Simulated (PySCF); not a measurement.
A molecule has these computed properties:

| Property | Value |
|---|---|
| orbital gap (PBE/def2-TZVPD, PySCF; gas phase, geometry r2SCAN-D4/def2-TZVPD) | 1.79 eV |
| orbital gap (r2SCAN/def2-TZVPD, PySCF; gas phase, geometry r2SCAN-D4/def2-TZVPD) | 2.41 eV |
| dipole moment (PBE/def2-TZVPD, PySCF; gas phase, geometry r2SCAN-D4/def2-TZVPD) | 7.32 D |
| highest occupied level (PBE/def2-TZVPD, PySCF; gas phase, geometry r2SCAN-D4/def2-TZVPD) | -3.58 eV |
| highest occupied level (r2SCAN/def2-TZVPD, PySCF; gas phase, geometry r2SCAN-D4/def2-TZVPD) | -3.63 eV |
| dipole moment (B3LYP/def2-TZVPD, PySCF; gas phase, geometry r2SCAN-D4/def2-TZVPD) | 7.98 D |
| mean static polarisability (B3LYP/def2-TZVPD, PySCF; gas phase, geometry r2SCAN-D4/def2-TZVPD) | 50.3 bohr³ |
| orbital gap (B3LYP/def2-TZVPD, PySCF; gas phase, geometry r2SCAN-D4/def2-TZVPD) | 2.95 eV |
| mean static polarisability (PBE/def2-TZVPD, PySCF; gas phase, geometry r2SCAN-D4/def2-TZVPD) | 55.9 bohr³ |

Task: To which candidate do these values belong?
(A) BaO (SMILES [O]=[Ba])
(B) H4CuOP (SMILES [OH][Cu]<-[PH3])
(C) BFO (SMILES O=BF)
(D) BaCl2 (SMILES [Cl][Ba][Cl])

Result: A, BaO (SMILES [O]=[Ba]). The others differ: BaCl2 (SMILES [Cl][Ba][Cl]) has orbital gap 3.83 eV (PBE/def2-TZVPD, PySCF; gas phase, geometry B3LYP-D3(BJ)/def2-TZVP) and orbital gap 4.77 eV (r2SCAN/def2-TZVPD, PySCF; gas phase, geometry B3LYP-D3(BJ)/def2-TZVP); H4CuOP (SMILES [OH][Cu]<-[PH3]) has orbital gap 3.42 eV (PBE/def2-TZVPD, PySCF; gas phase, geometry PBE0-D3(BJ)/def2-SVP) and highest occupied level -5.07 eV (PBE/def2-TZVPD, PySCF; gas phase, geometry PBE0-D3(BJ)/def2-SVP); BFO (SMILES O=BF) has orbital gap 7.17 eV (PBE/def2-TZVPD, PySCF; gas phase, geometry PBE0-D3(BJ)/def2-TZVP) and dipole moment 2.09 D (PBE/def2-TZVPD, PySCF; gas phase, geometry PBE0-D3(BJ)/def2-TZVP).
